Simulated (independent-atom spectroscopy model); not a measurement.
**TbCoSi₃: electron backscattering and penetration**

Material: TbCoSi₃, density 6.478 g/cm³ (from a DFT-relaxed cell). Monte Carlo simulation with 6000 electron tracks, free-atom Dirac elastic cross sections and the Joy-Luo stopping power; no straggling, secondaries or channelling.

Beam tilt 0° from the normal.

| beam (keV) | backscatter coefficient | mean exit energy / beam energy | depth holding 99 % of tracks (nm) | median deposition depth (nm) | radius holding 90 % of exits (nm) |
| --- | --- | --- | --- | --- | --- |
| 7 | 0.33 | 0.71 | 270 | 83 | 140 |
| 15 | 0.33 | 0.71 | 880 | 280 | 480 |
| 30 | 0.35 | 0.71 | 2800 | 840 | 1600 |

Run: 1.9 s of CPU time on 1 thread of Intel(R) Xeon(R) Processor @ 2.60GHz (shared host), peak memory 0.87 GiB.
